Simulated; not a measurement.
Input:

Input:
```yaml
crystal:
  lattice:
    - [-1.5794047898, 1.5794047898, 5.5704143294]
    - [1.5794047898, -1.5794047898, 5.5704143294]
    - [1.5794047898, 1.5794047898, -5.5704143294]
  atoms:
    - { symbol: Hf, position: [0.3440062189, 0.3440062189, 0.0] }
    - { symbol: Hf, position: [0.6559937811, 0.6559937811, 0.0] }
    - { symbol: Cu, position: [0.0, 0.0, 0.0] }
kpoints:
  mp_grid: { grid: [18, 18, 18] }
  band_path:
    path:
      - [[0.0, 0.0, 0.0], [0.0, 0.0, 0.5], [0.25, 0.25, 0.25], [0.0, 0.5, 0.0], [0.0, 0.0, 0.0], [0.5, 0.5, -0.5], [0.2700979569, 0.7299020431, -0.2700979569]]  # Γ-X-P-N-Γ-M-S
      - [[-0.2700979569, 0.2700979569, 0.2700979569], [0.0, 0.0, 0.0]]  # S_0-Γ
      - [[0.0, 0.0, 0.5], [-0.0401959139, 0.0401959139, 0.5]]  # X-R
      - [[0.5, 0.5, -0.0401959139], [0.5, 0.5, -0.5]]  # G-M
    npoints: 12
hamiltonian:
  xc: r2scan
  pseudopotentials: { kind: paw }
scf:
  n_extra_bands: 8
  convergence: { dr2_threshold: 0.0000000001 }
  occupations: { method: gaussian, width: 0.1 }
checkpoint: { write: metal.run }
output:
  forces: true
  stress: true
  eigenvalues: true
  cutoff_correction: 700 eV
  dos:
    e_range: [-15.0, 12.0]
    de: 0.05
    nscf_kmesh: { grid: [28, 28, 28] }
    projected: { site_lists: { cell: [Cu, Hf] } }
```

Output (shortened):

```
basis.fft_grid_basis auto: the FFT boxes are laid along the combinations [[1, 0, 1], [0, 1, 1], [0, 0, 1]] of the cell's own vectors, 3.159, 3.159 and 6.002 Å …
Pseudopotential: Hf, paw, valence charge 26
Pseudopotential: Cu, paw, valence charge 19
Functional definition: r2SCAN
Crystal: 3 atoms, lattice volume = 55.582 Å³
Basis set: ecut = 500 eV, 1397 PW (Γ), FFT grids on a1+a3, a2+a3, a3, exchange–correlation on 96×96×180 points (64 copies of the dense FFT grid, shifted against one another)
Bands: 44, of which v1, the nominal top of the filled ones, is band 36 counted from 1 (35 counted from 0)
Symmetry: 16 space group operations
Space group: I4/mmm (ITA 139), of the structure as read, at distance tolerance 3.8e-5 Å
k-points: 480 of 5832
SCF iter   1: F=—  HF=-38097.829615 eV  |F-HF|=—  |Δ(HF+E_count)|=         —  Δρ=2.18e-2  dr2=1.61e-1  dr2_τ=4.06e-2  ethr=1.77e-3  ⟨swp⟩=4.5  Hψ=63658  notcnv=0  defer=3
preconditioner: auto → Kerker (q_TF=auto, 2.842 Å⁻¹)
SCF iter   2: F=—  HF=-38097.843191 eV  |F-HF|=—  |Δ(HF+E_count)|=   1.36e-2  Δρ=1.37e-2  dr2=7.07e-2  dr2_τ=2.80e-3  ethr=2.27e-4  ⟨swp⟩=2.0  Hψ=44577  notcnv=0  defer=1503
SCF iter   3: F=—  HF=-38097.828124 eV  |F-HF|=—  |Δ(HF+E_count)|=   1.51e-2  Δρ=7.40e-3  dr2=2.37e-2  dr2_τ=4.68e-4  ethr=9.96e-5  ⟨swp⟩=2.0  Hψ=39144  notcnv=0  defer=1503
SCF iter   4: F=—  HF=-38097.826285 eV  |F-HF|=—  |Δ(HF+E_count)|=   1.84e-3  Δρ=2.77e-3  dr2=5.18e-3  dr2_τ=2.02e-4  ethr=3.34e-5  ⟨swp⟩=1.5  Hψ=25075  notcnv=0  defer=1503
SCF iter   5: F=—  HF=-38097.826297 eV  |F-HF|=—  |Δ(HF+E_count)|=   1.15e-5  Δρ=1.74e-3  dr2=1.82e-3  dr2_τ=2.49e-5  ethr=7.29e-6  ⟨swp⟩=2.0  Hψ=24069  notcnv=0  defer=1503
SCF iter   6: F=—  HF=-38097.826361 eV  |F-HF|=—  |Δ(HF+E_count)|=   6.46e-5  Δρ=4.52e-4  dr2=1.76e-4  dr2_τ=4.02e-6  ethr=2.56e-6  ⟨swp⟩=2.0  Hψ=24530  notcnv=0  defer=1503
SCF iter   7: F=—  HF=-38097.826349 eV  |F-HF|=—  |Δ(HF+E_count)|=   1.18e-5  Δρ=2.04e-4  dr2=1.60e-5  dr2_τ=1.66e-7  ethr=2.48e-7  ⟨swp⟩=2.0  Hψ=32643  notcnv=0  defer=1503
SCF iter   8: F=—  HF=-38097.826354 eV  |F-HF|=—  |Δ(HF+E_count)|=   4.80e-6  Δρ=2.98e-5  dr2=5.14e-7  dr2_τ=7.58e-8  ethr=2.25e-8  ⟨swp⟩=2.0  Hψ=28093  notcnv=0  defer=1503
SCF iter  12: F=-38097.826353 eV  HF=-38097.826353 eV  |F-HF|=2.91e-11  |Δ(HF+E_count)|=  1.46e-11  Δρ=2.11e-7  dr2=2.90e-11  dr2_τ=1.78e-12  ethr=1.00e-12  ⟨swp⟩=9.0  Hψ=93753  notcnv=0
SCF 1 converged in 12 iterations: F = -38097.826353 eV  dr2 = 2.90e-11
NSCF: frozen V_eff on 112 k-points
NSCF: frozen V_eff on 1639 k-points
WARN: pass on a band path, mesh or list of k-points …
SCF converged after 12 iterations
Free energy (F): -38097.826353 eV
Harris-Foulkes:  -38097.826353 eV  (|F-HF|=2.91e-11)
Internal energy: -38097.818851 eV  (E = F + TS)
E sigma→0 (E₀):  -38097.822602 eV
Entropy (-TS):   -0.007502 eV (-2.501 meV/atom)
Estimated correction to a cutoff of 700 eV: -0.002947 eV
Fermi energy:    19.453440 eV
--- Per-component energies (eV) ---
  E_band       = -314.121317
  E_kinetic    = 1148.460385
  E_local      = -14084.302495  (includes V_loc(G=0)·N_el)
  E_nonlocal   = -2107.414422
  E_hartree    = 6522.858809
  E_xc         = -651.243100
  E_vxc        = -712.811401  (∫ρ·V_xc dr)
  E_paw        = -15578.267563  (= ΣΔE_a)
  E_vpaw       = 2357.914021  (= ΣTr[D̂ρ^β])
  E_aug_tail   = 0.000136  (compensation charges beyond the density's cutoff)
  E_vtau       = 38.315104  (kinetic-family band-sum trace: ∫τ·v_τ [+ j·A + Jᵃ·Aᵃ] dr)
  E_ewald      = -13348.252537
  E_core_change = 0.341936  (= ΣΔE_core)
  E_smearing   = -0.007502  (= −TS)
  E_closure    = 0.000000  (closes the sum)
  Σ components = -38097.826353   (vs F -38097.826353, Δ=0.00e0)
  [band-id]    e_kinetic+e_local+e_nonlocal+2·e_hartree+e_vxc+e_vpaw+e_augmentation_tail+e_vtau = -314.121053   (vs E_band -314.121317, Δ=2.64e-4)
--- Forces (eV/Å), atoms counted from 1 ---
  atom   1  Hf     0.00000000     0.00000000    -0.00026255
  atom   2  Hf     0.00000000     0.00000000     0.00026255
  atom   3  Cu     0.00000000     0.00000000     0.00000000
  max |Σ_I F_I| component: 1.04e-17 eV/Å
--- Stress (GPa, compression-positive) ---
        0.000362       0.000000       0.000000
        0.000000       0.000362       0.000000
        0.000000       0.000000      -0.002509
  P = ⅓ Tr σ = -0.0006 GPa (-0.006 kbar)
--- Band table (eV; the first three rows and the last of 480) ---
  k-point 0: bands = ["-97.5261", "-53.3513", "-53.3513", "-53.2845", "-44.1084", "-44.0377", "-12.4135", "-11.9826", "-11.9826", "-11.8282", "-11.7709", "-11.7709", "7.4672", "7.4858", "7.4858", "7.4932", "7.5000", "7.5021", "7.5049", "7.5049", "7.5167", …
  k-point 1: bands = ["-97.5260", "-53.3515", "-53.3515", "-53.2845", "-44.1060", "-44.0373", "-12.4079", "-12.0057", "-11.9971", "-11.8141", "-11.7890", "-11.7814", "7.4688", "7.4846", "7.4863", "7.4932", "7.5017", "7.5018", "7.5047", "7.5049", "7.5178", …
  k-point 2: bands = ["-97.5260", "-53.3518", "-53.3518", "-53.2844", "-44.0991", "-44.0363", "-12.3929", "-12.0541", "-12.0389", "-11.8393", "-11.8115", "-11.7911", "7.4734", "7.4828", "7.4879", "7.4927", "7.5009", "7.5040", "7.5041", "7.5056", "7.5208", …
  k-point 479: bands = ["-97.5261", "-53.3513", "-53.3513", "-53.2845", "-44.1049", "-44.0412", "-12.3160", "-11.9893", "-11.9893", "-11.9341", "-11.7639", "-11.7639", "7.4620", "7.4870", "7.4870", "7.4927", "7.4960", "7.5051", "7.5051", "7.5118", "7.5225", …
```

Cost: about 4 core-minutes (a rough figure) on shared cores.

The workflow started from a Materials Project entry (that database holds measured and hypothetical structures alike); the Crystallography Open Database files this formula in space group No. 139, but the cells were not matched. Whether it is the stable phase at ambient conditions was not checked. Symmetry was held in the r²SCAN relaxation; its stability against distortions is not shown here. The run is not spin-polarised. Spin–orbit coupling is left out wherever it is not named.

Potentials: the later of the program's two PAW sets.

The program is a plane-wave DFT code.
